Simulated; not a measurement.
### Question
Each is relaxed and computed with an electronic-structure code at the r²SCAN level (PAW). Which is the only one with a gap?
(A) TePb2S, P4/mmm (Te on 1c, Pb on 1a, Pb on 1d, S on 1b)
(B) GaAs, P4/mmm (Ga on 1b, As on 1a)
(C) Mn3Si, P4/mmm (Mn on 2g, Mn on 1c, Si on 1d)
(D) YGe2, P4/mmm (Ge on 2f, Y on 1b)

### Answer
A, TePb2S, P4/mmm (Te on 1c, Pb on 1a, Pb on 1d, S on 1b). TePb2S: gap 0.32 eV (direct); YGe2: metal; Mn3Si: metal; GaAs: metal. Spin orders computed, not proven ground states: Mn3Si, P4/mmm (Mn on 2g, Mn on 1c, Si on 1d) ferrimagnetic. Constructed cells (a structure type filled with these elements, in neither database checked): YGe2, P4/mmm (Ge on 2f, Y on 1b). Not the usual ambient phase: GaAs, P4/mmm (Ga on 1b, As on 1a). Standing as an ambient phase not checked: TePb2S, P4/mmm (Te on 1c, Pb on 1a, Pb on 1d, S on 1b); Mn3Si, P4/mmm (Mn on 2g, Mn on 1c, Si on 1d). Perhaps ordered models of mixed-site phases: TePb2S, P4/mmm (Te on 1c, Pb on 1a, Pb on 1d, S on 1b). Unstable at this level: TePb2S, P4/mmm (Te on 1c, Pb on 1a, Pb on 1d, S on 1b). All cells were relaxed under the symmetry of their starts (and spin orders); stability against distortions was not tested throughout. Rows with no word on spin ran without spin polarisation. Scalar-relativistic: spin–orbit coupling is off unless named, which matters more the heavier the elements.

Potentials: the later of the program's two PAW sets.
